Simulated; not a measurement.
MoPt2:
```yaml
crystal:
  lattice:
    - [-1.38921, 1.98737, 4.18041]
    - [1.38921, -1.98737, 4.18041]
    - [1.38921, 1.98737, -4.18041]
  atoms:
    - { symbol: Mo, position: [0.00000, 0.00000, 0.00000] }
    - { symbol: Pt, position: [0.66318, 0.66318, 0.00000] }
    - { symbol: Pt, position: [0.33682, 0.33682, 0.00000] }
```

Relaxed with PBE. Special points in fractions of this cell's reciprocal vectors: Γ (0.000, 0.000, 0.000); X (0.500, 0.500, -0.500); F2 (0.278, 0.722, -0.278); Σ0 (-0.278, 0.278, 0.278); Y0 (0.307, -0.307, 0.307); U0 (0.693, 0.307, -0.307); R (0.000, 0.500, 0.000); W (0.250, 0.250, 0.250); S (0.500, 0.000, 0.000); T (0.000, 0.000, 0.500).

Question: List the band energies nearest the Fermi level at these points for PBE with spin–orbit coupling (plane waves, PAW).

Answer: In eV from the Fermi level; about four levels below and three above (degenerate sets whole), none deeper than 8.9 eV; points with the same levels are listed once.

```
k                     below                above
--  -----------------------  -------------------
Γ   -1.04 -1.04 -0.73 -0.73  0.97 0.97 1.90 1.90
X   -1.56 -1.56 -0.72 -0.72  1.34 1.34 1.61 1.61
F2  -1.41 -1.41 -0.64 -0.64  0.21 0.21 0.56 0.56
Y0  -1.39 -1.39 -0.74 -0.74  0.57 0.57 0.94 0.94
R   -1.45 -1.45 -0.04 -0.04  0.39 0.39 0.71 0.71
W   -1.52 -1.52 -1.35 -1.35  0.11 0.11 0.82 0.82
S   -0.73 -0.73 -0.31 -0.31  0.78 0.78 1.27 1.27
T   -0.50 -0.50 -0.31 -0.31  0.46 0.46 1.07 1.07
```

Space group Immm. The first step of the workflow began from a Materials Project structure, measured or hypothetical; the Crystallography Open Database files this formula in space group No. 71, but the cells were not matched. Its standing as an ambient phase is unchecked. The PBE relaxation kept the symmetry of its start; of distortions, only those at the zone centre were tested. No spin polarisation was allowed.

Potentials: the later of the program's two PAW sets.
